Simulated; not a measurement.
CuW:
```yaml
crystal:
  lattice:
    - [2.42355, 0.00000, 0.00000]
    - [0.00000, 4.58186, 0.00000]
    - [0.00000, 0.00000, 26.00000]
  atoms:
    - { symbol: Cu, position: [0.00000, 0.00000, 0.50000] }
    - { symbol: W, position: [0.50000, 0.50000, 0.50000] }
```
The layer is periodic in x and y and isolated along z.

Relaxed with PBE.

All from plane-wave PAW PBE, unless another level is named. Give the electronic character.

metallic.

Give the work function.

5.22 eV.

Space group Pmmm. The layer was typed in or built on a layer type; whether it exists free-standing was not checked. It is flat by the symmetry kept. The PBE relaxation kept the symmetry of its start; whether a distortion lowers the energy is not shown. The run is not spin-polarised. Spin–orbit coupling is left out wherever it is not named.

Potentials: the later of the program's two PAW sets.
